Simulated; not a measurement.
Here is the system:

NaHO:
```cif
data_H4Na4O4
_chemical_formula_sum 'Na4 H4 O4'
_space_group_name_H-M_alt 'Cmcm'
_space_group_IT_number 63
_space_group_name_Hall '-C 2c 2'
_cell_length_a 3.40440
_cell_length_b 10.88872
_cell_length_c 3.37060
_cell_angle_alpha 90.000
_cell_angle_beta 90.000
_cell_angle_gamma 90.000
loop_
_atom_site_label
_atom_site_type_symbol
_atom_site_symmetry_multiplicity
_atom_site_Wyckoff_symbol
_atom_site_fract_x
_atom_site_fract_y
_atom_site_fract_z
_atom_site_occupancy
Na1 Na 4 c 0.00000 0.65944 0.25000 1
H1 H 4 c 0.00000 0.03977 0.75000 1
O1 O 4 c 0.00000 0.12923 0.75000 1
```
(The calculation used a cell of 6 atoms; values per cell refer to that cell.)

This is the PBEsol-relaxed structure.

**Question.** All from PBEsol (plane waves, PAW), unless another level is named. Estimate the HSE06 gap on the PBEsol cell.

**Answer.** 4.83 eV.

**Question.** What about the electron effective mass?

**Answer.** 0.42, 0.45, 0.55 mₑ (principal values).

**Question.** What about the band gap?

**Answer.** 2.99 eV (direct).

**Question.** Predict the formation energy from the elements (no fitted shifts).

**Answer.** -1.33 eV/atom.

**Question.** What about the valence-band maximum?

**Answer.** at Γ.

The workflow started from a Materials Project entry (that database holds measured and hypothetical structures alike); the Crystallography Open Database copy checked does not list it. COD files the formula under space group No. 11. Its standing as an ambient phase is unchecked. The PBEsol relaxation kept the symmetry of its start; its stability against distortions is not shown here. The references are the lowest solids computed at this level, not always the standard phases (solids in place of the gases).

Potentials: the later of the program's two PAW sets.
